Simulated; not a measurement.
Nd$_{2}$HgS$_{4}$:
```
CELL_PARAMETERS angstrom
      0.00000     5.77103     5.77103
      5.77103     0.00000     5.77103
      5.77103     5.77103     0.00000
ATOMIC_POSITIONS crystal
  Nd 0.62500 0.12500 0.62500
  Nd 0.62500 0.62500 0.62500
  Nd 0.12500 0.62500 0.62500
  Nd 0.62500 0.62500 0.12500
  Hg 0.25000 0.25000 0.25000
  Hg 0.00000 0.00000 0.00000
  S  0.86918 0.86918 0.86918
  S  0.85753 0.38082 0.38082
  S  0.86918 0.86918 0.39247
  S  0.38082 0.85753 0.38082
  S  0.39247 0.86918 0.86918
  S  0.38082 0.38082 0.38082
  S  0.86918 0.39247 0.86918
  S  0.38082 0.38082 0.85753
```
Starting moments (μB, in the order of the atoms Nd Nd Nd Nd Hg Hg S S S S S S S S): 3.1 3.1 3.1 3.1 0.0 0.0 -0.1 -0.1 -0.1 -0.1 -0.1 -0.1 -0.1 -0.1.

Relaxed with r²SCAN. Special points in fractions of this cell's reciprocal vectors: Γ (0.000, 0.000, 0.000); X (0.500, 0.000, 0.500); U (0.625, 0.250, 0.625); K (0.375, 0.375, 0.750); L (0.500, 0.500, 0.500); W (0.500, 0.250, 0.750).

List the band energies nearest the valence-band maximum at these points for plane-wave PAW r²SCAN.

In eV from the valence-band maximum; about four levels below and three above (degenerate sets whole), none deeper than 8.9 eV; points with the same levels are listed once.

```csv
k,below,above
Γ ↑,-0.11 -0.11 -0.11 -0.02 -0.02 -0.02,0.83 1.77 1.88 1.88
X ↑,-0.11 -0.11 -0.10 -0.10,1.90 1.90 1.91 1.91
U ↑,-0.18 -0.15 -0.11 -0.07,1.90 1.91 1.92
L ↑,-0.17 -0.17 -0.05 0.00 0.00,1.82 1.89 1.91 1.91
W ↑,-0.18 -0.18 -0.12 -0.12,1.90 1.90 1.94 1.94
Γ ↓,-0.50 -0.50 -0.50 -0.01 -0.01 -0.01,0.99 2.46 3.22 3.22
X ↓,-0.47 -0.47 -0.32 -0.32,2.81 2.81 3.18 3.18
U ↓,-0.54 -0.49 -0.36 -0.28,2.79 2.91 3.17
L ↓,-0.33 -0.33 -0.23 -0.17 -0.17,2.43 2.52 3.24
W ↓,-0.49 -0.49 -0.45 -0.45,2.93 2.93 3.15 3.15
```

Space group Fd-3m (spinel). The start of the workflow was typed in or built on a structure type; neither database checked (COD, Materials Project) lists it. Whether it is the stable phase at ambient conditions was not checked. The cell was relaxed with r²SCAN under the symmetry of its start; whether a distortion lowers the energy is not shown. Spin order of the final state: ferromagnetic, chosen from 2 collinear starts compared on coarse meshes (ties went to the first, and starts can fall back to one state), not a proven ground state. Caveat: open 4f shells can settle in a state that is not the lowest. Other orbital occupations within this spin state were not tried. No Hubbard U is applied. Scalar-relativistic: spin–orbit coupling is off unless named, which matters more the heavier the elements.

Potentials: the later of the program's two PAW sets.
